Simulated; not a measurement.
## Settings compared: ZnCu2SbSe4

input.yaml:

```yaml
crystal:
  lattice:
    - [0.0, 5.709257, 0.0]
    - [5.709257, 0.0, 0.0]
    - [2.854628, 2.854628, -5.620124]
  atoms:
    - { symbol: Cu, position: [0.25, 0.75, 0.5] }
    - { symbol: Cu, position: [0.75, 0.25, 0.5] }
    - { symbol: Sb, position: [0.5, 0.5, 0.0] }
    - { symbol: Zn, position: [0.0, 0.0, 0.0] }
    - { symbol: Se, position: [0.3794, 0.3794, 0.7526] }
    - { symbol: Se, position: [0.6206, 0.132, 0.2474] }
    - { symbol: Se, position: [0.868, 0.868, 0.7526] }
    - { symbol: Se, position: [0.132, 0.6206, 0.2474] }
  symmetry: { tolerance: 0.0003 }
kpoints:
  mp_grid: { grid: [4, 4, 4], shift: [0, 0, 0] }
magnetization:
  spin_polarized: false
scf:
  occupations: { method: fermi_dirac, width: 0.0228 }
hamiltonian:
  pseudopotentials: { kind: paw }
  xc: pbe
basis:
  ecutwfc: 420
output:
  forces: true
  stress: true
  eigenvalues: true
```

The command:

```bash
dft run input.yaml --threads 1 --pin off --max-ram 2560MiB --backend cpu --events-out ev --progress --plain --runs-dir out
```

Origin of the cell: a known structure type with other elements, at an estimated volume, so it need not be a known compound.

Output of this run (shortened):

```
SCF iter   1: F=—  HF=-44930.637420 eV  Δρ=1.51e-3  dr2=5.56e-3  defer=12
SCF iter   2: F=—  HF=-44930.637620 eV  Δρ=1.11e-3  dr2=2.22e-3  defer=89
SCF iter   3: F=—  HF=-44930.637579 eV  Δρ=5.53e-4  dr2=8.88e-4  defer=89
SCF iter   4: F=—  HF=-44930.637443 eV  Δρ=7.12e-4  dr2=6.34e-4  defer=89
SCF iter   5: F=—  HF=-44930.637340 eV  Δρ=2.17e-4  dr2=7.40e-5  defer=89
SCF iter   6: F=—  HF=-44930.637359 eV  Δρ=5.80e-5  dr2=7.74e-6  defer=89
SCF iter   7: F=—  HF=-44930.637359 eV  Δρ=4.07e-5  dr2=4.46e-6  defer=89
SCF iter   8: F=—  HF=-44930.637358 eV  Δρ=2.39e-5  dr2=1.92e-6  defer=89
SCF iter   9: F=-44930.637358 eV  HF=-44930.637358 eV  Δρ=6.23e-6  dr2=9.42e-8
SCF 1 converged in 9 iterations: F = -44930.637358 eV  dr2 = 9.42e-8
SCF converged after 9 iterations
Free energy (F): -44930.637358 eV
Harris-Foulkes:  -44930.637358 eV  (|F-HF|=3.41e-8)
Internal energy: -44930.624659 eV  (E = F + TS)
E sigma→0 (E₀):  -44930.631008 eV
Entropy (-TS):   -0.012699 eV (-1.587 meV/atom)
Fermi energy:    9.717547 eV
--- Per-component energies (eV) ---
  E_band       = -2667.634409
  E_kinetic    = 1421.003709
  E_local      = -24602.276637  (includes V_loc(G=0)·N_el)
  E_nonlocal   = -603.754102
  E_hartree    = 11421.425427
  E_xc         = -871.582246
  E_vxc        = -771.939942  (∫ρ·V_xc dr)
  E_paw        = -17393.195911  (= ΣΔE_a)
  E_vpaw       = -953.522368  (= ΣTr[D̂ρ^β])
  E_aug_tail   = -0.002175  (compensation charges beyond the density's cutoff)
  E_ewald      = -14302.242724
  E_smearing   = -0.012699  (= −TS)
  Σ components = -44930.637358   (vs F -44930.637358, Δ=0.00e0)
--- Forces (eV/Å), atoms counted from 1 ---
  atom   1  Cu    -0.000000    -0.000000     0.000000
  atom   2  Cu    -0.000000    -0.000000     0.000000
  atom   3  Sb    -0.000000    -0.000000     0.000000
  atom   4  Zn    -0.000000    -0.000000     0.000000
  atom   5  Se    -1.756744    -1.756744     2.053060
  atom   6  Se    -1.756745     1.756744    -2.053060
  atom   7  Se     1.756745     1.756745     2.053060
  atom   8  Se     1.756744    -1.756745    -2.053060
  max |Σ_I F_I| component: 6.66e-16 eV/Å
--- Stress (GPa, compression-positive) ---
        8.669977      -0.000000      -0.000000
       -0.000000       8.669977      -0.000000
       -0.000000      -0.000000       8.412625
  P = ⅓ Tr σ = 8.5842 GPa (85.842 kbar)
```

The same input was run again with these changes:

1. `crystal.symmetry` { tolerance: 0.0003 } → { detect: false }; `scf.n_extra_bands` default → 16
2. `scf.n_extra_bands` default → 16; `scf.occupations.width` 0.0228 → default; `scf.occupations.method` fermi_dirac → tetrahedron
3. `scf.initial_density.chi_scale` default → 0.1; `scf.mixing.algorithm` default → anderson; `scf.mixing.beta` default → 0.3; `scf.mixing.ndim` default → 16
4. `scf.n_extra_bands` default → 0; `scf.occupations` { method: fermi_dirac, width: 0.0228 } → { method: fermi_dirac, width: 0.3 }; `scf.max_iter` default → 80

| run | end | SCF iterations | P (GPa) | max force component (eV/Å) | moment (μB) | ΔE(σ→0) (meV/atom) |
| --- | --- | --- | --- | --- | --- | --- |
| base | converged | 9 | 8.58 | 2.053 | – | 0 |
| 1 | converged | 9 | 8.58 | 2.053 | – | 0.00 |
| 2 | converged | 11 | 8.53 | 2.031 | – | -5.72 |
| 3 | converged | 17 | 8.58 | 2.053 | – | 0.00 |
| 4 | input refused | 0 | – | – | – | – |

Energies are compared only where functional, datasets, charge and starting cell are the same.

Caveats of the base run: no moments, though an odd count or open d shells may carry them; no spin-orbit coupling, though heavy elements are present; the k mesh is coarse if the cell is a metal.

Run 2: forces and stress under tetrahedra may miss the slope of the energy.

The base run took 11 s on 1 thread of Intel(R) Xeon(R) 6975P-C (Granite Rapids), with other jobs on the host, peak memory 0.57 GiB, from the program's own first density.
